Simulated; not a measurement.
YNbN3 (cubic perovskite), relaxed with PBEsol (plane waves, PAW): a = 4.0109 Å, b = 4.0109 Å, c = 4.0109 Å, α = 90.00°, β = 90.00°, γ = 90.00°.

| Property | Value |
|---|---|
| ΔH_f (eV/atom) | -0.82 |
| B₀ by P(V) fit (GPa) | 207 |

The same phase is relaxed and computed with r²SCAN in the same code. What are the cell and these values now?

a = b = c = 4.0328 Å, α = β = γ = 90.00°.

- ΔH_f (eV/atom) = -0.91
- B₀ by P(V) fit (GPa) = 208

Typed or built starts, not in the databases checked: YNbN3, cubic perovskite. Began spin-polarised and lost the moments: YNbN3, cubic perovskite with PBEsol; YNbN3, cubic perovskite with r²SCAN. Unstable at this level: YNbN3, cubic perovskite with PBEsol. All cells were relaxed under the symmetry of their starts (and spin orders); stability against distortions was not tested throughout. Spin–orbit coupling is left out wherever it is not named.

Potentials: the earlier of the program's two PAW sets. The files were generated under PBE; for other functionals the program regenerates the frozen cores, and for LDA and PBEsol the local potential too.

The program is a plane-wave DFT code.

Formation energies count from the lowest solids of the elements computed at the same level, not from gases.
